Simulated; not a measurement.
The elements of this relaxed trial crystal are hidden behind letters.

```
lattice vectors (Å)
   4.0988    0.0000    0.0000
  -2.0494    3.5496    0.0000
   0.0000    0.0000    3.9637
fractional positions
X 0.0000 0.0000 0.0000
Z 0.3333 0.6667 0.5000
Z 0.6667 0.3333 0.5000
```

All numbers below come from DFT PBE, scalar-relativistic, plane waves, PAW. The final run on the 3-atom cell used 420 eV, a Γ-centred 12×12×12 mesh, 0.10 eV smearing and no spin polarisation.

* Space group: P6/mmm (No. 191)
* Conventional cell: a = 4.099 Å, c = 3.964 Å
* Volume per atom: 19.22 Å³
* Density: 4.18 g/cm³
* Energy over the elements: −0.54 eV/atom
* Gap on the 12×12×12 mesh of the 3-atom cell: 0 eV (a metal)

Energies are uncorrected and count from the elements' standard states at the same level.

Question: X is a d-block element of period 5 and Z is a p-block element of period 3. Which elements are they?

Answer: X = Y, Z = Si, so the formula is YSi2, here in the AlB2 type. Density times volume gives a mean mass of 4.18 × 19.22/1.6605 = 48.4 u per atom, and this set has 48.4 u. Around Y lie 12 Si at 3.09 Å; Si has 3 Si at 2.37 Å and 6 Y at 3.09 Å. Other sets within the hints have nearly the same mass, so mass alone doesn't settle it; this one was computed.

The cell is a metal run without spin; a magnetic state may lie lower. A structure relaxed within its symmetry needn't be a true minimum.

Wall time of the runs with 3 atoms in the input, where recorded: PBE single point, 3.1 s; PBE cell relaxation (2 runs), 26 to 53 s each. They ran on one thread of Arm Neoverse N1. Launch command: `dft run input.yaml --threads 1 --pin off --max-ram 2560MiB --backend cpu --events-out ev --progress --plain --runs-dir out`. The times give a sense of scale, and aren't a controlled comparison. The hosts were shared, and the program was a development build.
